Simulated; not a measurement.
YMg14CuO16: ¹⁷O NMR of the central transition

Cell: a Materials Project structure (computed, not necessarily an observed phase).

Space group P4/mmm (No. 123); a = 8.6967, c = 4.3228 Å.

```
site  Wyckoff  site symmetry       x       y       z
   Y       1a          4/mmm  0.0000  0.0000  0.0000
 Mg2       2f           mmm.  0.5000  0.0000  0.0000
 Mg4       4m           m2m.  0.2649  0.0000  0.5000
 Mg6       4o           m2m.  0.2563  0.5000  0.5000
Mg12       4j           m.2m  0.2617  0.2617  0.0000
  Cu       1c          4/mmm  0.5000  0.5000  0.0000
 O17       4l           m2m.  0.0000  0.2573  0.0000
 O18       4n           m2m.  0.5000  0.2340  0.0000
 O21       4k           m.2m  0.2489  0.2489  0.5000
 O25       1b          4/mmm  0.0000  0.0000  0.5000
 O26       2e           mmm.  0.5000  0.0000  0.5000
 O28       1d          4/mmm  0.5000  0.5000  0.5000
```

One atom of each set is listed.

All values are calculated (DFT, r2SCAN, plane waves and PAW, scalar-relativistic, 500 eV cutoff, Γ-centred 3×3×5 k-points, Fermi–Dirac smearing 0.02 eV), not measured.

¹⁷O has I = 5/2 and Q = -25.58 mb (Pyykkö 2018); at 11.7 T its Larmor frequency is ν₀ = 67.6 MHz. Only the quadrupole interaction is simulated: positions count from each site's isotropic chemical shift, and J coupling is left out, as are shift anisotropy and dipolar coupling, which fast spinning averages.

Simulated pattern of one O site (fast magic-angle spinning, Gaussian broadening 0.08 kHz):

offset (kHz), height and a bar:
```
   -2.266          0 
   -2.200          1 
   -2.133          4 #
   -2.066          5 #
   -2.000          5 #
   -1.933          5 ##
   -1.866          5 ##
   -1.799          5 ##
   -1.733          6 ##
   -1.666          6 ##
   -1.599          6 ##
   -1.532          6 ##
   -1.466          7 ##
   -1.399         35 ##########
   -1.332         79 ########################
   -1.265         57 #################
   -1.199         45 #############
   -1.132         40 ############
   -1.065         37 ###########
   -0.998         36 ###########
   -0.932         36 ###########
   -0.865         35 ###########
   -0.798         36 ###########
   -0.731         37 ###########
   -0.665         39 ############
   -0.598         42 ############
   -0.531         46 ##############
   -0.464         55 ################
   -0.398         76 #######################
   -0.331        100 ##############################
   -0.264         27 ########
   -0.197          1
```

(1) Which |C_Q| and η does the pattern imply?

## Answers

(1) The pattern spans 1.87 kHz before broadening and its centre of gravity is at -0.872 kHz, which fixes P_Q; the places of the horns and steps fix η. That gives P_Q = 3.13 MHz, |C_Q| = 3.13 MHz and η = 0.00, the values that the calculation gives site O25 (2 Y at 2.16 Å, 4 Mg at 2.30 Å). The other sites have |C_Q| = 1.55, 0.290, 0.183, 0.435, 1.56 MHz. The sign of C_Q can't be read from the pattern.

An axis of threefold or higher order runs through O25, so V_zz lies along it and η is zero.

At this cell the r2SCAN pressure is -6 GPa, so with r2SCAN the cell would shrink if it were relaxed. The entry's cell may itself be off. Without spin–orbit coupling (the program notes it for Y) the gradients can shift by some per cent, and by up to a factor of two, as the program warns. With a gap of 0.7 eV on this mesh, small gradients can still move by 0.1 × 10²¹ V/m² or more as the k-mesh gets denser.

Time and hardware: a run of the calculation behind this (32 atoms in its input) took 95 s on one thread of Arm Neoverse V2. Launch command: `dft run input.yaml --threads 1 --pin off --max-ram 2560MiB --backend cpu --events-out ev --progress --plain --runs-dir out`. The host was shared, and the program was a development build.
